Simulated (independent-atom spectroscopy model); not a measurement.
**X-ray reflectivity of In₂O₃ / InP**

Model calculation of the specular X-ray reflectivity by Parratt recursion with Névot-Croce roughness and Henke factors; no beam divergence or background; θ is the grazing angle of incidence, not 2θ. Photon energy 17479.3 eV; layers from the top.

```
layer  density (g/cm³)  thickness (nm)  roughness of its top (nm)
In₂O₃             6.77            12.4                       0.95
  InP             4.81       substrate                       0.51
```

(θ (°), log₁₀ R): (0.090, -0.01), (0.130, -0.03), (0.170, -0.40), (0.210, -1.48), (0.250, -2.04), (0.290, -2.04), (0.330, -2.62), (0.370, -3.50), (0.410, -3.14), (0.450, -3.27), (0.490, -4.01), (0.530, -4.79), (0.570, -4.15), (0.610, -4.30), (0.650, -5.15), (0.690, -5.78), (0.730, -5.07), (0.770, -5.23), (0.810, -5.90), (0.850, -6.20), (0.890, -5.90), (0.930, -6.04), (0.970, -6.45), (1.010, -6.65), (1.050, -6.63), (1.090, -6.78), (1.130, -7.03), (1.170, -7.21), (1.210, -7.31), (1.250, -7.47), (1.290, -7.66), (1.330, -7.83), (1.370, -7.99), (1.410, -8.15), (1.450, -8.33), (1.490, -8.51), (1.530, -8.68), (1.570, -8.86)

The reflectivity stays below one half from 0.17° on. Away from its ends the grid shows 4 minima deeper than 0.02 in log₁₀ R, and log₁₀ R is -8.9 at 1.57°.
